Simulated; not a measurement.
MgAl2O4 (spinel, Fd-3m) under volume change, PBE in a plane-wave PAW code, atoms relaxed at each volume in a fixed cubic cell.

| V (Å³/atom) | E − E(relaxed) (meV/atom) | P (GPa) | gap on the k-mesh (eV) |
|---|---|---|---|
| 8.855 | 52.2 | 20.68 | 6.05 |
| 9.147 | 22.0 | 12.71 | 5.73 |
| 9.439 | 5.2 | 5.87 | 5.42 |
| 9.731 | 0.0 | 0.00 | 5.13 |
| 10.023 | 4.7 | -5.04 | 4.86 |
| 10.315 | 17.9 | -9.38 | 4.60 |
| 10.607 | 38.5 | -13.10 | 4.35 |

Q: What does a third-order Birch–Murnaghan fit give for V₀, B₀ and B′?

A: V₀ = 9.73 Å³/atom, B₀ = 181 GPa, B′ = 4.1.

Q: How does the gap respond to pressure near equilibrium?

A: dE_g/d ln V ≈ -9.4 eV, so dE_g/dP = −(dE_g/d ln V)/B₀ ≈ 52 meV/GPa (for the gap sampled on this mesh).

Symmetry was held in the PBE relaxation.

Potentials: the earlier of the program's two PAW sets.
